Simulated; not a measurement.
**Question.** Name crystals whose computed values (the unnamed program at the PBEsol level (PAW)) fall in these windows: highest Γ mode, no LO–TO term (cm⁻¹) 320 to 470; B₀ by P(V) fit (GPa) 140 to 170.

**Answer.** 

```tsv
crystal	highest Γ mode, no LO–TO term (cm⁻¹)	B₀ by P(V) fit (GPa)
AlNi, Fd-3m (Ni on 8b, Al on 8a)	395	160
AlPd, P2_13 (Al on 4a, Pd on 4a)	344	166
Si2Ni, fluorite or antifluorite type	329	159
TiSi, Pnma (Ti on 4c, Si on 4c)	463	155
TiSi2, Fddd (Ti on 8b, Si on 16f)	440	151
```
Others may fit too.

Typed or built starts, not in the databases checked: AlNi, Fd-3m (Ni on 8b, Al on 8a). Not the usual ambient phase: AlNi, Fd-3m (Ni on 8b, Al on 8a). Standing as an ambient phase not checked: AlPd, P2_13 (Al on 4a, Pd on 4a); TiSi, Pnma (Ti on 4c, Si on 4c). Began spin-polarised and lost the moments: AlNi, Fd-3m (Ni on 8b, Al on 8a). Perhaps ordered models of mixed-site phases: AlPd, P2_13 (Al on 4a, Pd on 4a). Unstable at this level: AlNi, Fd-3m (Ni on 8b, Al on 8a). All cells were relaxed under the symmetry of their starts (and spin orders); stability against distortions was not tested throughout. Rows with no word on spin ran without spin polarisation. Scalar-relativistic: spin–orbit coupling is off unless named, which matters more the heavier the elements.

Potentials: the earlier of the program's two PAW sets. The files were generated under PBE; for other functionals the program regenerates the frozen cores, and for LDA and PBEsol the local potential too.
